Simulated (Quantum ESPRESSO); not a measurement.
```xyz
12
Lattice="5.1843 0.0000 0.0000 0.0000 5.1559 0.0000 -0.8990 0.0000 5.1720" Properties=species:S:1:pos:R:3 pbc="T T T"
Sc     3.3298     2.4361     1.4882
Sc     0.9555     2.7198     3.6838
Sc     1.4050     5.0141     1.0978
Sc     2.8803     0.1418     4.0743
O      2.8098     3.8478     0.0629
O      1.4755     1.3081     5.1091
O      1.9250     1.2699     2.5231
O      2.3604     3.8861     2.6489
F      4.2980     1.6773     3.4023
F     -0.0127     3.4787     1.7697
F     -0.4622     4.2553     4.3557
F      4.7475     0.9007     0.8163
```
The cell comes from the Materials Project (a computed structure). It is ScOF in P2₁/c; whether this form has been observed was not checked. Stability against distortions was not tested. The run has no spin polarisation.

A lattice sum over point charges, one formal value an element (Sc +3, O -2, F -1), with no Sternheimer factor, costs far less than a self-consistent run. Taken along the main axis of each site's self-consistent tensor, it gives:

| site | V along that axis, point charges (a.u.) |
|---|---|
| O (atoms 5, 6, 7, 8) | 0.027 |

How do the values of PBE PAW (JTH datasets; density from pw.x of a modified build of Quantum ESPRESSO, gradients reconstructed from it by a script) compare?


```
site  Vzz, PAW (a.u.)  PAW over point charges
----  ---------------  ----------------------
O               0.076                     2.8
```
  Cores are frozen. Against all-electron runs on small test molecules, this scheme's |Vzz| missed by −11 % on Sc, −2 to +6 % on O, −6 to +4 % (−29 % in KF) on F. Where η passes 0.9 the sign of Vzz means little.
